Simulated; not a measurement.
An input for a plane-wave PAW code:

```yaml
crystal:
  lattice:
    - [4.3664730094, 0.0, 0.0]
    - [-2.1832365048, 3.7814765512, 0.0]
    - [0.0, 0.0, 7.1319059155]
  atoms:
    - { symbol: At, position: [0.3333333333, 0.6666666667, 0.75] }
    - { symbol: At, position: [0.6666666667, 0.3333333333, 0.25] }
basis:
  ecutwfc: 600
  ecutrho_ratio: 5
kpoints:
  mp_grid: { grid: [6, 6, 4] }
hamiltonian:
  xc: pbe
scf:
  occupations: { method: gaussian, width: 0.05 }
output:
  forces: true
  stress: true
  eigenvalues: true
```

Launched as:
```sh
dft run input.yaml --threads 2 --pin off --max-ram 3072MiB --backend cpu --events-out ev --progress --plain --runs-dir out
```

Problem. What will the run give?

Solution. Pressure -2.8 GPa, gap on the mesh zero (metallic) (PBE, scalar-relativistic).

Output, machine lines left out:

```
Warning: basis.ecutwfc = 600 eV is below the records' recommended 620 eV, and the density's cutoff is lower with it unless basis.ecutrho_ratio is high enough to keep the records' density cutoff: compare with a run at a higher cutoff
Pseudopotentials: kind: paw
Pseudopotential: At, paw, valence charge 25, recommended cutoff 620 eV (normal), At.paw
Crystal: 2 atoms, lattice volume = 117.760 Å³
Basis set: ecut = 600 eV, 3971 PW (Γ), exchange–correlation on 80×80×128 points (8 copies of the dense FFT grid, shifted against one another)
Bands: 30, of which v1, the nominal top of the filled ones, is band 25 counted from 1 (24 counted from 0)
Symmetry: 24 space group operations
Space group: P63/mmc (ITA 194), of the structure as read, at distance tolerance 4.9e-5 Å
k-points: 21 of 144
Initial density: superposition of atomic densities (chi_scale 0.1, normalization cell)
Initial wavefunctions: pseudopotential atomic-orbital guess
Functional: x = pbe(κ = 0.804, μ = 0.21951), c = pbe(β = 0.06672)
```

```
SCF iter   1: F=—  HF=-35507.931593 eV  |F-HF|=—  |Δ(HF+E_count)|=         —  Δρ=3.82e-3  dr2=3.73e-2  ethr=3.10e-3  ⟨swp⟩=6.0  Hψ=2553  notcnv=0
SCF iter   2: F=—  HF=-35507.926532 eV  |F-HF|=—  |Δ(HF+E_count)|=   5.06e-3  Δρ=1.90e-3  dr2=6.52e-3  ethr=7.46e-5  ⟨swp⟩=2.3  Hψ=1043  notcnv=0  defer=11
SCF iter   3: F=—  HF=-35507.927322 eV  |F-HF|=—  |Δ(HF+E_count)|=   7.90e-4  Δρ=1.10e-3  dr2=1.18e-3  ethr=1.30e-5  ⟨swp⟩=3.0  Hψ=1192  notcnv=0  defer=11
SCF iter   4: F=—  HF=-35507.926885 eV  |F-HF|=—  |Δ(HF+E_count)|=   4.37e-4  Δρ=1.06e-4  dr2=9.10e-6  ethr=2.36e-6  ⟨swp⟩=2.0  Hψ=971  notcnv=0  defer=11
SCF iter   5: F=—  HF=-35507.927065 eV  |F-HF|=—  |Δ(HF+E_count)|=   1.80e-4  Δρ=1.51e-5  dr2=2.03e-7  ethr=1.82e-8  ⟨swp⟩=3.0  Hψ=1134  notcnv=0  defer=11
SCF iter   6: F=-35507.927066 eV  HF=-35507.927066 eV  |F-HF|=4.49e-9  |Δ(HF+E_count)|=   8.56e-7  Δρ=1.41e-6  dr2=1.69e-9  ethr=2.00e-10  ⟨swp⟩=8.8  Hψ=2839  notcnv=0
```

```
SCF 1 converged in 6 iterations: F = -35507.927066 eV  dr2 = 1.69e-9
SCF converged after 6 iterations
Free energy (F): -35507.927066 eV
E sigma→0 (E₀):  -35507.920589 eV
Entropy (-TS):   -0.012954 eV (-6.477 meV/atom)
Fermi energy:    3.789529 eV
--- Forces (eV/Å), atoms counted from 1 ---
  atom   1  At     0.00000000     0.00000000     0.00000000
  atom   2  At     0.00000000     0.00000000     0.00000000
--- Stress (GPa, compression-positive) ---
       -2.866385       0.000000       0.000000
        0.000000      -2.866385       0.000000
        0.000000       0.000000      -2.730902
  P = ⅓ Tr σ = -2.8212 GPa (-28.212 kbar)
```

It ran for 3.8 s on 2 threads of Intel(R) Xeon(R) Platinum 8488C (Sapphire Rapids), with other jobs on the host, peak memory 0.52 GiB.

For elements this heavy, spin–orbit coupling would shift levels and gaps; it isn't included here. The cutoff lies a little under the one recommended for one of the datasets. The k-mesh is coarse, so small energy differences aren't converged.
